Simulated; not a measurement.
Relaxed-ion elastic tensor of AlRu (rock salt, Fm-3m) in GPa (Voigt order), plane-wave PAW r²SCAN; density 7.06 g/cm³, 15.05 Å³ per atom.

```csv
,1,2,3,4,5,6
1,336,63.7,63.7,0.0,0.0,0.0
2,63.7,336,63.7,0.0,0.0,0.0
3,63.7,63.7,336,0.0,0.0,0.0
4,0.0,0.0,0.0,-80.5,0.0,0.0
5,0.0,0.0,0.0,0.0,-80.5,0.0
6,0.0,0.0,0.0,0.0,0.0,-80.5
```

Q: Is the crystal mechanically stable?

A: No: the smallest eigenvalue of C is -80.5 GPa.

The start of the workflow was typed in or built on a structure type; neither database checked (COD, Materials Project) lists it. COD files the formula under space group No. 221, so this cell is another polymorph or a model. Symmetry was held in the r²SCAN relaxation. At this level the phase is mechanically unstable to shear (C44 < 0), so it is not even metastable. No spin polarisation was allowed. Its formation energy is positive at this level. As this level gives no gap, shear constants depend on the k-mesh and smearing (Fermi–Dirac, 0.1 eV here).

Potentials: the later of the program's two PAW sets.
